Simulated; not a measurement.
LiNbO₃, in the lowest of the structures calculated here: R3c, hexagonal axes (No. 161), hR10, AFLOW prototype ABC3_hR10_161_a_a_b (as in LiNbO3); a = 5.1347 Å, b = 5.1347 Å, c = 13.8248 Å, α = 90.00°, β = 90.00°, γ = 120.00°; Li 6a (0.000, 0.000, 0.203); Nb 6a (0.000, 0.000, 0.485); O 18b (0.011, 0.380, 0.254). Level of theory: PBEsol (plane waves to 420 eV, PAW, scalar-relativistic). Element references, the lowest calculated here: Nb (Im-3m), Li (Fm-3m, not the ambient form), O (C2/m, ferromagnetic, forced by one molecule a cell; α-O2 is antiferromagnetic); gases are represented by their molecular solids.

Total energies (eV/atom, σ → 0; comparable only within this code, potentials and settings):

```csv
phase,E (eV/atom)
LiNbO3 (R3c),-1277.288
Nb (Im-3m),-4495.455
Li (Fm-3m),-203.001
O (C2/m),-558.291
Nb2O5 (C2/c),-1685.894
Li2O (Fm-3m),-323.294
```

Problem. What is the formation energy of this R3c form of LiNbO3 from the elements?

Solution. E_f = -1277.288 − [1 × (-203.001) + 1 × (-4495.455) + 3 × (-558.291)] / 5 = -2.62 eV/atom (-13.1 eV per formula unit).

Problem. Is it stable against the other phases calculated?

Solution. Yes: the most favourable decomposition, LiNbO3 → 0.5 Li2O + 0.5 Nb2O5 (Nb2O5 C2/c, Li2O Fm-3m), costs 0.17 eV/atom.

Problem. Over what range of chemical potentials is LiNbO3 stable among the phases calculated here? Give the corners of its window as Δμ = μ − μ(element).

Solution. 
| in equilibrium with | Δμ(Li) (eV) | Δμ(Nb) (eV) | Δμ(O) (eV) |
|---|---|---|---|
| LiNbO2 + Li2O | -1.2 | -2.4 | -3.2 |
| Nb2O5 + LiNbO2 | -2.1 | -1.5 | -3.2 |
| Li2O2 + Li2O | -2.7 | -9.8 | -0.2 |
| Li2O2 + O | -2.9 | -10.2 | 0.0 |
| Nb2O5 + O | -3.7 | -9.4 | 0.0 |

At every corner Σ nΔμ equals the formation energy, about -13.1 eV per formula unit; the corners carry the error of several atoms' energies, a few 0.01 eV.

Hull of the energies calculated here, no anion corrections, zero temperature, no zero-point energy; the known neighbours Li3NbO4 and LiNb3O8 are not among the competing phases, and including them would lower the decomposition cost and narrow the window. Values are rounded to 0.01 eV/atom. The compounds carry no spin polarisation.
